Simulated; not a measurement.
Relaxed-ion elastic tensor of LiF (rock salt, Fm-3m) in GPa (Voigt order), plane-wave PAW PBEsol; density 2.68 g/cm³, 8.04 Å³ per atom.

```
 125  45.0  45.0   0.0   0.0   0.0
45.0   125  45.0   0.0   0.0   0.0
45.0  45.0   125   0.0   0.0   0.0
 0.0   0.0   0.0  62.0   0.0   0.0
 0.0   0.0   0.0   0.0  62.0   0.0
 0.0   0.0   0.0   0.0   0.0  62.0
```

### Question
Is the crystal mechanically stable?

### Answer
Yes: the smallest eigenvalue of C is 62.0 GPa.

### Question
Work out the Voigt, Reuss and Hill averages.

### Answer
K_V = 71.8, K_R = 71.8, K_H = 71.8; G_V = 53.3, G_R = 51.0, G_H = 52.1 GPa.

### Question
Give Young's modulus, Poisson's ratio, Pugh's ratio and the universal anisotropy index.

### Answer
E = 9KG/(3K + G) = 126 GPa; ν = 0.21; K/G = 1.38 (brittle by the Pugh limit of 1.75); A_U = 5G_V/G_R + K_V/K_R − 6 = 0.23.

### Question
Estimate the sound speeds and the Debye temperature.

### Answer
v_l = √((K + 4G/3)/ρ) = 7260 m/s, v_t = √(G/ρ) = 4410 m/s, mean 4870 m/s; Θ = (h/k)(3n/4πV)^(1/3) v_m = 724 K.

### Question
Give the Zener ratio and Young's modulus along [100], [110] and [111].

### Answer
A = 2C44/(C11 − C12) = 1.54; 1/E = S11 − 2(S11 − S12 − S44/2)Γ with Γ = 0, 1/4, 1/3 gives 102, 131, 144 GPa.

### Question
Solve the Christoffel equation for the three sound speeds along [100], [110], [111].

### Answer
Eigenvalues of C_ijkl n_j n_l equal ρv². In km/s, slowest first: [100] 4.81, 4.81, 6.84; [110] 3.87, 4.81, 7.41; [111] 4.21, 4.21, 7.59.

The cell was relaxed with PBEsol under the symmetry of its start.

Potentials: the earlier of the program's two PAW sets. The files were generated under PBE; for other functionals the program regenerates the frozen cores, and for LDA and PBEsol the local potential too.
